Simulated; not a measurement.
EuPb3 (Cu3Au type, Pm-3m) at seven volumes, r²SCAN in a plane-wave PAW code, scaled uniformly. One row is withheld.

| V (Å³/atom) | P (GPa) |
|---|---|
| 27.267 | 5.11 |
| 28.166 | 3.10 |
| 29.065 | ? |
| 29.964 | 0.00 |
| 30.863 | -1.19 |
| 31.762 | -2.19 |
| 32.661 | -3.04 |

Question: Fit the shown pressures and predict the withheld one.

Answer: P = (3/2)B₀(x^(7/2) − x^(5/2))[1 + (3/4)(B′ − 4)(x − 1)] with x = (V₀/V)^(2/3). Least squares on the six rows gives V₀ = 29.965 Å³/atom, B₀ = 43.2 GPa, B′ = 4.76. At V = 29.065, x = 1.0205 and P = 1.42 GPa. The run itself gave 1.42 GPa.

The workflow started from an entry of the Crystallography Open Database (COD). Whether it is the stable phase at ambient conditions was not checked. The r²SCAN relaxation kept the symmetry of its start; whether a distortion lowers the energy is not shown. Magnetic state: ferromagnetic, the only order run, not a proven ground state. The cell computed holds one magnetic atom, so no antiferromagnetic order was within reach. The 4f shell is in the valence, and the state reached may lie above the lowest one. Other orbital occupations within this spin state were not tried. No Hubbard U is applied. Scalar-relativistic: spin–orbit coupling is off unless named, which matters more the heavier the elements.

Potentials: the later of the program's two PAW sets.
